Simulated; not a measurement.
# Is this NbSbO3 stable against decomposition?

Theory: DFT PBE, scalar-relativistic, plane waves, PAW. All cells share a 420 eV cutoff and Γ-centred k meshes spaced about 0.3 Å⁻¹ or finer (0.25 for metals, 2π included). No spin polarisation.

Formation energies are uncorrected and refer to the elements' standard structures at the same level (O₂ as a molecule).

Temperature and zero-point effects are left out. These runs have no spin–orbit coupling, which can matter for Sb. A magnetic state wasn't ruled out in cells without spin, among them NbSbO3 Pm.

The competitors are the elements and 17 reference phases of this chemical system (from databases or known types, among them Nb12O29, Nb2O3, Nb2O5, Nb2O7, Nb3Sb, Nb4O5, Nb5Sb4, NbO), relaxed at the same level; some compounds that the part of the Crystallography Open Database at hand lists (SbO3) aren't among them, so the margin is a lower bound.

The candidate was reached from: a relaxed cell, shaken at random and relaxed again.

```xyz
10
Lattice="7.5481 0.0000 0.0000 0.0000 3.1396 0.0000 -2.0444 0.0000 7.4528" Properties=species:S:1:pos:R:3 pbc="T T T"
Nb    3.8464    1.5698    0.4527
Nb    2.4464    1.5698    4.0782
Sb    5.8596    0.0000    4.7079
Sb    0.3625    0.0000    0.2141
O     5.0092    0.0000    0.3868
O     2.4254    0.0000    0.1832
O     3.8220    0.0000    4.5862
O     1.4869    0.0000    3.4493
O     1.7842    1.5698    5.7762
O     3.5426    1.5698    2.2502
```

Task: Into what would it decompose?

Result: Its formation energy is -1.938 eV/atom. The lowest competing mixture at this composition is this:

```
 phase      space group             source  share of atoms  ΔE_f (eV/atom)
    Sb                -            element          0.1333         -0.0015
 Nb2O5    C2/m (No. 12)  Materials Project          0.4667          -2.661
NbSbO4  Pna2_1 (No. 33)  Materials Project          0.4000          -2.112
```

The lowest database cell of Sb (-0.0015) lies slightly below the reference, hence the non-zero entry.

The mixture lies at -2.087 eV/atom, and the candidate lies at least 149 meV/atom above it. Phonons aren't part of this comparison. It holds Sb–Sb pairs (shortest 2.96 Å).
